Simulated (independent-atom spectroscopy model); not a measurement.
Calculated for a thin film: kinematic factor at the mean atomic weight, Rutherford cross section in the laboratory frame with L'Ecuyer screening, area = atoms × cross section. Energy loss, isotope splitting and nuclear resonances are left out, resolution is ideal, and atoms about as light as the ion give no peak. Conditions: 2 MeV ⁴He ions, scattering angle 120°.

Task: Which composition gives this spectrum?

| energy (keV) | relative intensity |
| --- | --- |
| 1372 | 16.2 |
| 1832 | 100.0 |
| 1870 | 82.3 |

In this model the signal per atom, relative to the largest, is 0.0492 for the peak at 1372, 0.607 for the peak at 1832, 1.00 for the peak at 1870.

A. Ba₅Hf₄S₁₃
B. Ba₆Hf₅S₁₆
C. Ba₂HfS₄
D. Ba₄Hf₃S₁₀

Result: C. Assignments: 1372 S, 1832 Ba, 1870 Hf. Intensity over signal per atom gives S 16.2/0.0492 ≈ 330, Ba 100.0/0.607 ≈ 160, Hf 82.3/1.00 ≈ 82, in the ratio 4 : 2 : 1.
